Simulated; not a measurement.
The relaxed structure here is a generated cell of SiW2: the first start was made by placing the elements on the sites of a structure type, and the end was not matched to a known phase here, so it may be hypothetical.

One stationary structure of SiW2. Method: r2SCAN (plane waves to 500 eV, PAW, scalar-relativistic).

```
CELL_PARAMETERS angstrom
      3.66730     0.00000     0.00000
      0.00000     3.66730     0.00000
      0.00000     0.00000     6.73140
ATOMIC_POSITIONS crystal
  W  0.00000 0.00000 0.00000
  W  0.50000 0.50000 0.00000
  W  0.50000 0.00000 0.34191
  W  0.00000 0.50000 0.65809
  Si 0.50000 0.00000 0.71416
  Si 0.00000 0.50000 0.28584
```

Task: Determine the symmetry and give the standard cell with its independent sites.

Result: Space group P4/nmm, origin choice 1 (No. 129); a = b = 3.6673 Å, c = 6.7314 Å, α = β = γ = 90.00°

```csv
atom,site,symmetry,x,y,z
W,2a,-4m2,0.0000,0.0000,0.0000
W,2c,4mm,0.5000,0.0000,0.3419
Si,2c,4mm,0.0000,0.5000,0.2858
```

This is the AFLOW prototype A2B_tP6_129_ac_c (C38, as in Cu2Sb).

Task: Give the shortest distances between elements (the closest pairs, up to four, under 3.6 Å).

Result: Si–W 2.51 Å; W–W 2.59 Å.

```yaml
volume_per_atom: 15.09 Å³
band_gap: no gap (metallic)
Density of states at the Fermi level: about 0.55 states/eV/atom (0.05 eV Fermi–Dirac broadening, 13×13×7 k-mesh)
```

No spin polarisation in the result.

The run could not lower the symmetry of its start; a shaken copy of this end point relaxes with r2SCAN to Pmmn (No. 59), 0.15 eV/atom lower.
